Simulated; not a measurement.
Crystals of one structure type (rock salt) and one family of elements, relaxed and computed with an electronic-structure code at the LDA level (PAW).

```json
[
 {"crystal": "ScAs", "V (Å³/atom)": "19.19", "highest Γ mode, no LO–TO term (cm⁻¹)": "257"},
 {"crystal": "YAs", "V (Å³/atom)": "23.11", "highest Γ mode, no LO–TO term (cm⁻¹)": "195"},
 {"crystal": "ScBi", "V (Å³/atom)": "25.34", "highest Γ mode, no LO–TO term (cm⁻¹)": "?"},
 {"crystal": "LuSb", "V (Å³/atom)": "26.05", "highest Γ mode, no LO–TO term (cm⁻¹)": "152"},
 {"crystal": "YSb", "V (Å³/atom)": "27.82", "highest Γ mode, no LO–TO term (cm⁻¹)": "174"},
 {"crystal": "LaAs", "V (Å³/atom)": "27.87", "highest Γ mode, no LO–TO term (cm⁻¹)": "134"},
 {"crystal": "LaBi", "V (Å³/atom)": "34.36", "highest Γ mode, no LO–TO term (cm⁻¹)": "112"}
]
```

**Question.** Fit a straight line to ln ω against ln V and predict the withheld value.

**Answer.** Least squares on the 6 shown rows: ln ω = -1.41 × ln V + (9.697), with a scatter of 8 %. For ScBi this gives 171. The run itself gave 203, outside the scatter: the line misses something about this case.

Standing as an ambient phase not checked: ScAs, rock salt; YAs, rock salt; ScBi, rock salt; LuSb, rock salt; YSb, rock salt; LaAs, rock salt; LaBi, rock salt. All cells were relaxed under the symmetry of their starts (and spin orders); stability against distortions was not tested throughout. Rows with no word on spin ran without spin polarisation. Spin–orbit coupling is left out wherever it is not named.

Potentials: the later of the program's two PAW sets.
